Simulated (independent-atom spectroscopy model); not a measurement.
Photoelectron survey of SbSeBr

Material: SbSeBr, density 5.071 g/cm³ (from a DFT-relaxed cell). Peak areas are calculated for a homogeneous solid (computed cross sections, dipole angular factors, TPP-2M paths, tabulated binding energies of the elements, no chemical shifts). The TPP-2M gap parameter is set to 0, which shortens the paths if the solid is an insulator. Listed are full shells bound by more than 14 eV, with kinetic energy above 150 eV and area above 1 % of the strongest (a doublet is listed only if both partners pass the cuts on binding and kinetic energy, and then whole if its stronger partner passes 1 %); Auger lines and the 2s levels of N, O and F are left out, and shallow levels are bands in real solids.

Conditions: photon energy 1486.7 eV, 60° between source and analyser.

Peaks as binding energy (eV) (assignment, relative intensity): 27.0 (Br 4s, 1.7), 32.1 (Sb 4d5/2, 15.9), 33.3 (Sb 4d3/2, 11.1), 54.6 (Se 3d5/2, 11.3), 55.5 (Se 3d3/2, 7.8), 69.0 (Br 3d5/2, 13.9), 70.0 (Br 3d3/2, 9.6), 95.6 (Sb 4p, 24.4), 153.2 (Sb 4s, 7.1), 160.7 (Se 3p3/2, 24.4), 166.5 (Se 3p1/2, 12.6), 182.0 (Br 3p3/2, 26.7), 189.0 (Br 3p1/2, 13.8), 229.6 (Se 3s, 11.5), 257.0 (Br 3s, 12.2), 528.2 (Sb 3d5/2, 100.0), 537.5 (Sb 3d3/2, 68.7), 766.4 (Sb 3p3/2, 50.7), 812.7 (Sb 3p1/2, 23.4), 940.0 (Sb 3s, 14.8).
